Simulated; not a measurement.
AlPt (rock salt), relaxed and computed with several functionals (plane waves, PAW).

```csv
functional,a (Å),ΔH_f (eV/atom),B₀ by P(V) fit (GPa)
r²SCAN,5.095,-0.62,147
PBE,5.135,-0.60,135
PBEsol,___,___,___
```

### Question
Complete the blanks.

### Answer

- PBEsol, a (Å): 5.081
- PBEsol, ΔH_f (eV/atom): -0.56
- PBEsol, B₀ by P(V) fit (GPa): 148

Typed or built starts, not in the databases checked: AlPt, rock salt. All cells were relaxed under the symmetry of their starts (and spin orders); stability against distortions was not tested throughout. Rows with no word on spin ran without spin polarisation. Scalar-relativistic: spin–orbit coupling is off unless named, which matters more the heavier the elements.

Potentials: the earlier of the program's two PAW sets. The files were generated under PBE; for other functionals the program regenerates the frozen cores, and for LDA and PBEsol the local potential too.

The program is a plane-wave DFT code.

Formation energies count from the lowest solids of the elements computed at the same level, not from gases.
